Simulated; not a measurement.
Input file for the unnamed code:

Unnamed-code input:
```yaml
crystal:
  lattice:
    - [0.0, 2.528364, 2.528364]
    - [2.528364, 0.0, 2.528364]
    - [2.528364, 2.528364, 0.0]
  atoms:
    - { symbol: Hf, position: [0.0, 0.0, 0.0] }
    - { symbol: O, position: [0.25, 0.25, 0.25] }
    - { symbol: O, position: [0.75, 0.75, 0.75] }
kpoints:
  mp_grid: { grid: [8, 8, 8] }
basis: { xc_grid: 2 }
hamiltonian:
  xc: pbe
  pseudopotentials: { kind: paw }
scf:
  occupations: { method: gaussian, width: 0.05 }
relax:
  f_tol: 0.02
  max_steps: 150
  cell: {}
output: { eigenvalues: true }
```

Output (shortened):

```
Relaxation: its limit of steps is 150 (relax.max_steps)
Pseudopotentials: kind: paw
Pseudopotential: Hf, paw, valence charge 26
Pseudopotential: O, paw, valence charge 6
Functional definition: PBE
Crystal: 3 atoms, lattice volume = 32.326 Å³
Basis set: ecut = 420 eV, 609 PW (Γ), exchange–correlation on 48×48×48 points (8 copies of the dense FFT grid, shifted against one another)
Bands: 23, of which v1, the nominal top of the filled ones, is band 19 counted from 1 (18 counted from 0)
Symmetry: 48 space group operations
Space group: Fm-3m (ITA 225), of the structure as read, at distance tolerance 3.2e-5 Å
k-points: 29 of 512
Initial wavefunctions: pseudopotential atomic-orbital guess
Eigensolver: davidson
Functional: x = pbe(κ = 0.804, μ = 0.2195149727645171), c = pbe(β = 0.06672455060314922)
all-band conjugate gradients solve this SCF's bands
SCF 1 converged in 7 iterations: F = -16861.395069 eV  dr2 = 2.23e-8
relax step   1: F+E_penalty+E_count = -16861.39506934 eV  Δ(F+E_penalty+E_count) = +0.000e0 eV  max|allowed force component| = 1.927e-18 eV/Å  Δτ_max = 0.0000 Å  P = +6.247 GPa  Ω = 32.326 Å³  (7 SCF iters, dr2 threshold 1.00e-7 eV, accepted)
density extrapolation: transplant  |δρ|_rms = 6.505e-2 e/Å³  SAD shift = 5.500e-2 e/Å³
Crystal: 3 atoms, lattice volume = 33.225 Å³
Basis set: ecut = 420 eV, 645 PW (Γ), exchange–correlation on 48×48×48 points (8 copies of the dense FFT grid, shifted against one another)
Initial density: handed on by an earlier stage of this run
Initial wavefunctions: those handed on with the density
SCF 2 converged in 6 iterations: F = -16861.404083 eV  dr2 = 1.84e-8
relax step   2: F+E_penalty+E_count = -16861.40408327 eV  Δ(F+E_penalty+E_count) = -9.014e-3 eV  max|allowed force component| = 1.079e-17 eV/Å  Δτ_max = 0.0000 Å  P = -1.090 GPa  Ω = 33.225 Å³  energy of the carried Pulay correction = -5.011e-3 eV  (6 SCF …
density extrapolation: transplant  |δρ|_rms = 6.426e-2 e/Å³  SAD shift = 8.211e-3 e/Å³
Crystal: 3 atoms, lattice volume = 33.089 Å³
SCF 3 converged in 4 iterations: F = -16861.405317 eV  dr2 = 1.29e-7
relax step   3: F+E_penalty+E_count = -16861.40531714 eV  Δ(F+E_penalty+E_count) = -1.234e-3 eV  max|allowed force component| = 3.662e-18 eV/Å  Δτ_max = 0.0000 Å  P = -0.033 GPa  Ω = 33.089 Å³  energy of the carried Pulay correction = -4.258e-3 eV  (4 SCF …
Crystal: 3 atoms, lattice volume = 33.089 Å³
Basis set: ecut = 420 eV, 645 PW (Γ), exchange–correlation on 50×50×50 points (8 copies of the dense FFT grid, shifted against one another)
Initial wavefunctions: pseudopotential atomic-orbital guess (no wavefunctions were taken with the density)
SCF 4 converged in 7 iterations: F = -16861.410093 eV  dr2 = 2.58e-12
relax step   4: F+E_penalty+E_count = -16861.41009333 eV  Δ(F+E_penalty+E_count) = -4.776e-3 eV  max|allowed force component| = 3.662e-18 eV/Å  Δτ_max = 0.0000 Å  P = +0.201 GPa  Ω = 33.089 Å³  stress off target by 2.01e-1 GPa  SCF on the basis re-selected at …
density extrapolation: transplant  |δρ|_rms = 6.436e-2 e/Å³  SAD shift = 1.564e-3 e/Å³
Crystal: 3 atoms, lattice volume = 33.115 Å³
SCF 5 converged in 4 iterations: F = -16861.409968 eV  dr2 = 4.29e-9
relax step   5: F+E_penalty+E_count = -16861.40996765 eV  Δ(F+E_penalty+E_count) = +1.257e-4 eV  max|allowed force component| = 5.204e-18 eV/Å  Δτ_max = 0.0000 Å  P = +0.005 GPa  Ω = 33.115 Å³  energy of the carried Pulay correction = -1.424e-4 eV  (4 SCF …
Crystal: 3 atoms, lattice volume = 33.115 Å³
SCF 6 converged in 5 iterations: F = -16861.410132 eV  dr2 = 1.56e-11
relax step   6: F+E_penalty+E_count = -16861.41013231 eV  Δ(F+E_penalty+E_count) = -1.647e-4 eV  max|allowed force component| = 2.120e-18 eV/Å  Δτ_max = 0.0000 Å  P = +0.008 GPa  Ω = 33.115 Å³  stress off target by 8.29e-3 GPa  SCF on the basis re-selected at …
SCF converged after 5 iterations
Stability not checked: this state was not tested for a lower state beside it, because too few of the mixer's solves of this state at the end of the SCF gave a …
Free energy (F): -16861.410132 eV
Harris-Foulkes:  -16861.410132 eV  (|F-HF|=1.09e-11)
Internal energy: -16861.410132 eV  (E = F + TS)
E sigma→0 (E₀):  -16861.410132 eV
Fermi energy:    17.603168 eV
--- Per-component energies (eV) ---
  E_band       = 40.254141
  E_kinetic    = 770.771355
  E_local      = -5782.341879  (includes V_loc(G=0)·N_el)
  E_nonlocal   = -1147.452761
  E_hartree    = 2649.043048
  E_xc         = -447.582346
  E_vxc        = -454.597729  (∫ρ·V_xc dr)
  E_paw        = -7242.405293  (= ΣΔE_a)
  E_vpaw       = 1355.784092  (= ΣTr[D̂ρ^β])
  E_aug_tail   = 0.005008  (compensation charges beyond the density's cutoff)
  E_ewald      = -5661.447264
  E_smearing   =  0.000000  (= −TS)
  E_closure    =  0.000000  (closes the sum)
  Σ components = -16861.410132   (vs F -16861.410132, Δ=0.00e0)
--- Forces (eV/Å), atoms counted from 1 ---
  atom   1  Hf     0.00000000     0.00000000     0.00000000
  atom   2  O      0.00000000     0.00000000     0.00000000
  atom   3  O      0.00000000     0.00000000     0.00000000
  max |Σ_I F_I| component: 1.16e-18 eV/Å
--- Stress (GPa, compression-positive) ---
        0.008287       0.000000       0.000000
        0.000000       0.008287       0.000000
        0.000000       0.000000       0.008287
  P = ⅓ Tr σ = 0.0083 GPa (0.083 kbar)
  The stress holds the Pulay correction. Without it, at fixed plane waves, as pw.x and ABINIT print it: P = -0.8662 GPa
  The stress includes an estimate of the error left by incomplete SCF convergence (largest component 0.0001 GPa).
--- Band table (eV; the first three rows and the last of 29) ---
  k-point 0: bands = ["-45.3791", "-13.9090", "-13.9090", "-13.9090", "-2.9431", "-0.1614", "4.7241", "4.7241", "4.7241", "4.7875", "4.7875", "4.7875", "4.9872", "10.4377", "10.4377", "10.4377", "15.1192", "15.1192", "15.1192", "19.5765", "19.5765", "21.3873", "25.9638"]
  k-point 1: bands = ["-45.3772", "-13.9729", "-13.9159", "-13.9159", "-2.7448", "-0.2986", "4.7272", "4.7272", "4.7279", "4.7822", "4.7822", "4.7877", "4.9438", "10.5883", "10.5883", "10.8549", "14.6600", "14.8403", "14.8403", "19.8543", "19.8543", "21.9986", "25.2890"]
  k-point 2: bands = ["-45.3727", "-14.1217", "-13.9328", "-13.9328", "-2.2735", "-0.5829", "4.7332", "4.7332", "4.7398", "4.7717", "4.7717", "4.7880", "4.8662", "10.9582", "10.9582", "11.8185", "13.7498", "14.3266", "14.3266", "20.2712", "20.2712", "22.6543", "24.7796"]
  k-point 28: bands = ["-45.3620", "-14.1881", "-14.1881", "-14.0280", "-1.0685", "-1.0685", "4.7502", "4.7521", "4.7528", "4.7575", "4.7575", "4.7781", "4.7781", "10.4959", "10.7069", "13.1747", "13.1747", "14.3151", "15.5258", "20.4844", "20.8166", "22.6753", "22.6753"]
  band table: 23 of 23 bands, residual norms ≤ 1.0e-3 eV
--- Relaxed structure (4 steps of the walk, 4 accepted, 2 SCFs on fresh bases) ---
  F+E_penalty+E_count = -16861.41013231 eV   max|allowed force component| = 2.120e-18 eV/Å   (the final SCF, on the basis selected at the relaxed cell)
to start a new deck from the relaxed geometry:
  cell:  # Å, volume = 33.1145 Å³
    - [0.0, 2.5487633083757544, 2.5487633083757544]
    - [2.5487633083757544, 0.0, 2.5487633083757544]
    - [2.5487633083757544, 2.5487633083757544, 0.0]
  atoms:
    - { symbol: Hf, position: [0.0, 0.0, 0.0] }
    - { symbol: O, position: [0.25000000000000006, 0.25000000000000006, 0.25000000000000006] }
    - { symbol: O, position: [0.7500000000000001, 0.7500000000000001, 0.7500000000000001] }
```

Cost: about 8 core-seconds (a rough figure) on shared cores.

This is a known high-temperature phase of the composition, computed here at zero pressure and temperature. The cell was relaxed with PBE under the symmetry of its start; whether a distortion lowers the energy is not shown. The run is not spin-polarised. Scalar-relativistic: spin–orbit coupling is off unless named, which matters more the heavier the elements.

Potentials: the later of the program's two PAW sets.

The unnamed code is a plane-wave DFT program.
